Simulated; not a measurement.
# Vacancy on the Sc site of AcScSi (space group I4/mmm, from a cell of LaScSi)

Method: PBE, scalar-relativistic; no spin polarisation; PAW, 600 eV, 3×3×3 k-mesh, Gaussian smearing of 0.05 eV; PAW files: the program's generated set soft_2.

The structure was built from a prototype; whether the compound forms in it isn't claimed.

One Sc atom is removed from a 2×1×2 supercell (24 sites) at the volume of the relaxed crystal; the cell stays neutral and its atoms are relaxed. The perfect supercell:

```
CELL_PARAMETERS angstrom
-4.42378 4.42378 16.71164
2.21189 -2.21189 8.35582
4.42378 4.42378 -16.71164
ATOMIC_POSITIONS crystal
Ac 0.16281 0.32563 0.50000
Ac 0.33719 0.67437 0.50000
Sc 0.25000 0.00000 0.25000
Sc 0.00000 0.50000 0.25000
Si 0.05591 0.11182 0.50000
Si 0.44409 0.88818 0.50000
Ac 0.16281 0.32563 0.00000
Ac 0.33719 0.67437 0.00000
Sc 0.25000 0.00000 0.75000
Sc 0.00000 0.50000 0.75000
Si 0.05591 0.11182 0.00000
Si 0.44409 0.88818 0.00000
Ac 0.66281 0.32563 0.50000
Ac 0.83719 0.67437 0.50000
Sc 0.75000 0.00000 0.25000
Sc 0.50000 0.50000 0.25000
Si 0.55591 0.11182 0.50000
Si 0.94409 0.88818 0.50000
Ac 0.66281 0.32563 0.00000
Ac 0.83719 0.67437 0.00000
Sc 0.75000 0.00000 0.75000
Sc 0.50000 0.50000 0.75000
Si 0.55591 0.11182 0.00000
Si 0.94409 0.88818 0.00000
```

Q: What does it cost to form the vacancy, with the atom put into elemental Sc in its standard state?

A: 1.62 eV. So small a cell and so coarse a mesh can leave errors of tenths of an eV, and no corrections are included. The vacancy's nearest images are 8.8 Å away.

The relaxed cell with the vacancy (pressure -0.9 GPa against 0.0 GPa without it; gap zero (metallic) against zero (metallic)):

```xyz
23
Lattice="-4.4238 4.4238 16.7116 2.2119 -2.2119 8.3558 4.4238 4.4238 -16.7116" Properties=species:S:1:pos:R:3 pbc="T T T"
Ac    2.1584    2.2121   -2.8752
Ac    2.1626    2.1880    2.8992
Sc    1.9335    0.2302    0.0021
Si    2.2274    2.2354   -6.5564
Si    2.2291    2.3347    6.3600
Ac    4.4730    4.4476  -11.2550
Ac    4.4772    4.4236   -5.4806
Sc    2.2119    4.4238   -8.3558
Sc    4.6811    2.4330   -8.3760
Si    4.4066    4.3010  -14.7158
Si    4.4083    4.4003   -1.7995
Ac   -0.0686    4.4103    5.4652
Ac   -0.0767    4.4273   11.2425
Sc   -2.2119    4.4238    8.3558
Sc    0.2784    1.9817    8.3537
Si    0.0007    4.5422    2.0146
Si    0.0077    4.4459   14.8946
Ac    2.2886    6.6321   -2.8867
Ac    2.2805    6.6492    2.8907
Sc    0.0000    6.6357    0.0000
Sc    1.9546    4.2027    0.0202
Si    2.2042    6.6136   -6.5388
Si    2.2112    6.5173    6.3412
```

Q: Atom 3 (Sc) hops into the vacancy (3.13 Å between the ideal sites). What barrier does a climbing-image nudged elastic band with 3 inner images give?

A: 0.44 eV, with the band's forces under the loose tolerance of 0.08 eV/Å after 5 iterations. Energies along the band (eV): 0.00, 0.20, 0.44, 0.20, 0.00.

Q: With an assumed attempt frequency of 10¹³ s⁻¹, how often would the atom hop at 300 K and at 1000 K?

A: Rate = ν exp(−E/k_BT): at 300 K, exp(−0.44/0.0259) gives about 5 × 10⁵ s⁻¹, at 1000 K, exp(−0.44/0.0862) gives about 6 × 10¹⁰ s⁻¹. At 1000 K an error of 0.1 eV in the barrier is worth a factor of 3, at 300 K one of 50.

The band took roughly 50 core-minutes on a shared host.

These numbers lack spin–orbit coupling. The cell is a metal with an odd number of electrons, and spin polarisation wasn't tried. The k-mesh is coarse, so small energy differences aren't converged.
